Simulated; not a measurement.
TiS₂ (CdI2 type)

Space group P-3m1 (No. 164); a = 3.410 Å, b = 3.410 Å, c = 5.742 Å, α = 90.00°, β = 90.00°, γ = 120.00°

| atom | site | symmetry | x | y | z |
|---|---|---|---|---|---|
| Ti | 1a | -3m. | 0.0000 | 0.0000 | 0.0000 |
| S | 2d | 3m. | 0.3333 | 0.6667 | 0.2449 |

Two coordinates are scanned: the volume, and the ratio of the stretch along z (the conventional c axis) to the stretch across it. Atoms keep their fractional coordinates.

Level of theory: r2SCAN+rVV10 (plane waves to 500 eV, PAW, scalar-relativistic). k mesh 16×16×8 (Γ-centred), Fermi-Dirac smearing 0.05 eV. E stands for the smeared free energy. As the atoms are clamped, bonds stretch with the cell, which overstates energies and stresses. As the smearing reaches across the gap at some points, the response to shear is sensitive to the k mesh, so small differences along c/a are uncertain. The PAW data are the program's earlier set. TiS2 is run without spin polarisation. TiS2 was relaxed with its symmetry unable to fall. The last digit holds for this mesh only.

Changes of ΔE (eV/atom) from the point V/V₀ = 1.000, (c/a)/(c/a)₀ = 1.000 when one coordinate moves alone (two changes are said to add if the coupling is within 5 % of the smaller one, nearly so within 20 %):

| point | change |
|---|---|
| V/V₀ = 1.000, (c/a)/(c/a)₀ = 0.920 | 0.0248 |
| V/V₀ = 1.000, (c/a)/(c/a)₀ = 0.947 | 0.0109 |
| V/V₀ = 1.000, (c/a)/(c/a)₀ = 0.973 | 0.0027 |
| V/V₀ = 0.920, (c/a)/(c/a)₀ = 1.000 | 0.0464 |
| V/V₀ = 0.947, (c/a)/(c/a)₀ = 1.000 | 0.0197 |
| V/V₀ = 0.973, (c/a)/(c/a)₀ = 1.000 | 0.0047 |
| V/V₀ = 1.027, (c/a)/(c/a)₀ = 1.000 | 0.0043 |
| V/V₀ = 1.053, (c/a)/(c/a)₀ = 1.000 | 0.0165 |
| V/V₀ = 1.080, (c/a)/(c/a)₀ = 1.000 | 0.0355 |
| V/V₀ = 1.000, (c/a)/(c/a)₀ = 1.027 | 0.0027 |
| V/V₀ = 1.000, (c/a)/(c/a)₀ = 1.053 | 0.0105 |
| V/V₀ = 1.000, (c/a)/(c/a)₀ = 1.080 | 0.0234 |

Task: What is the change at V/V₀ = 1.053, (c/a)/(c/a)₀ = 1.053, where both move, and how far is it from the sum?

Result: The sum of the single changes is 0.0165 + (0.0105) = 0.0270; the calculation gives 0.0260, so the coupling contributes -0.0010 (under 20 % of the smaller single change, nearly additive).

(A scan under strain: stresses follow from slopes of the energy per volume, elastic moduli from its curvatures.)
